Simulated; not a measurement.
# Relaxing a structure of ZrSe$_{2}$

The start is a relaxed ZrSe2 cell, doubled along one cell vector, shaken by Gaussian noise of σ = 0.08 Å a coordinate. A full variable-cell relaxation at zero pressure is run with PBEsol (plane waves to 420 eV, PAW, scalar-relativistic). The first steps use a coarse 7×4×4 k-mesh.

The start:
```
CELL_PARAMETERS angstrom
      3.22835    -1.86394     0.00000
      6.45670     3.72788     0.00000
     -0.00360     0.00000     6.13515
ATOMIC_POSITIONS crystal
  Zr 0.02522 0.99209 0.49626
  Zr 0.00159 0.49491 0.50958
  Se 0.38887 0.15743 0.24068
  Se 0.32149 0.66625 0.26272
  Se 0.66966 0.33004 0.77840
  Se 0.65008 0.82239 0.76797
```

Problem. By how much does the energy per atom fall from start to end?

Solution. 0.04 eV/atom.

Problem. Is the parent structure recovered?

Solution. It returns to the parent structure, P-3m1 (No. 164).

Problem. How do the shortest distances between atoms change?

Solution. The closest pairs of elements (up to four, under 3.6 Å), start → end: Se–Zr 2.55 → 2.68 Å; Se–Se 3.49 → 3.66 Å.

Problem. Is the relaxed structure metallic? Give its gap.

Solution. 0.08 eV (no spin-orbit coupling).

Final values are on a 14×14×8 k-mesh of the relaxed cell. No spin polarisation in the result. Without a van der Waals term the distances between weakly bound units are poorly fixed.
